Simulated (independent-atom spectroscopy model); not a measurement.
Photoelectron survey of NiH₁₂Cl₂O₆

Material: NiH₁₂Cl₂O₆, density 2.041 g/cm³ (from a DFT-relaxed cell). Simulated survey. Each area is atoms × Dirac-Hartree-Slater cross section × dipole angular factor (unpolarised light) × TPP-2M mean free path, with flat transmission and tabulated elemental binding energies, so there are no chemical shifts. The TPP-2M gap parameter is set to 0, which shortens the paths if the solid is an insulator. At this photon energy non-dipole terms are ignored and TPP-2M is extrapolated. Listed are full shells bound by more than 14 eV, with kinetic energy above 150 eV and area above 1 % of the strongest (a doublet is listed only if both partners pass the cuts on binding and kinetic energy, and then whole if its stronger partner passes 1 %); Auger lines and the 2s levels of N, O and F are left out, and shallow levels are bands in real solids.

Conditions: photon energy 2984.3 eV, 90° between source and analyser.

Peaks as binding energy (eV) (assignment, relative intensity): 18.0 (Cl 3s, 3.6), 66.2 (Ni 3p3/2, 9.5), 68.0 (Ni 3p1/2, 5.0), 110.8 (Ni 3s, 10.4), 200.0 (Cl 2p3/2, 11.9), 202.0 (Cl 2p1/2, 6.1), 270.0 (Cl 2s, 31.7), 532.0 (O 1s, 100.0), 852.7 (Ni 2p3/2, 64.5), 870.0 (Ni 2p1/2, 33.7), 1008.6 (Ni 2s, 50.4), 2822.0 (Cl 1s, 71.0).

Q: How do the shares of the listed intensity compare with the atomic fractions?

A: Ni: 43.6 % of the intensity, 4.8 % of the atoms; Cl: 31.2 % of the intensity, 9.5 % of the atoms; O: 25.1 % of the intensity, 28.6 % of the atoms. Subshell cross sections and mean free paths differ from peak to peak. No peak is listed for H (not excited, outside the range or under the cut).
